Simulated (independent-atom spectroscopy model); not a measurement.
**BaFeO₃: photoelectron survey**

Material: BaFeO₃, density 6.165 g/cm³ (from a cell in the Crystallography Open Database). Simulated without chemical shifts from Dirac-Slater cross sections, dipole angular factors and TPP-2M paths; analyser transmission is flat. The TPP-2M gap parameter is set to 0, which shortens the paths if the solid is an insulator. Listed are full shells bound by more than 14 eV, with kinetic energy above 150 eV and area above 1 % of the strongest (a doublet is listed only if both partners pass the cuts on binding and kinetic energy, and then whole if its stronger partner passes 1 %); Auger lines and the 2s levels of N, O and F are left out, and shallow levels are bands in real solids.

Conditions: photon energy 1253.6 eV, 54.7° between source and analyser.

```
binding energy (eV)  assignment  relative intensity
               14.8    Ba 5p3/2                 2.8
               17.0    Ba 5p1/2                 1.4
               30.3       Ba 5s                 1.4
               52.7       Fe 3p                12.6
               89.9    Ba 4d5/2                25.2
               91.3       Fe 3s                 5.0
               92.6    Ba 4d3/2                17.4
              178.6    Ba 4p3/2                16.7
              192.0    Ba 4p1/2                 7.9
              253.5       Ba 4s                 6.5
              532.0        O 1s                47.2
              706.8    Fe 2p3/2                46.3
              719.9    Fe 2p1/2                23.5
              780.5    Ba 3d5/2               100.0
              795.7    Ba 3d3/2                67.2
              844.6       Fe 2s                14.0
```

Q: How do the shares of the listed intensity compare with the atomic fractions?

A: Ba: 62.4 % of the intensity, 20.0 % of the atoms; Fe: 25.7 % of the intensity, 20.0 % of the atoms; O: 11.9 % of the intensity, 60.0 % of the atoms. Subshell cross sections and mean free paths differ from peak to peak.
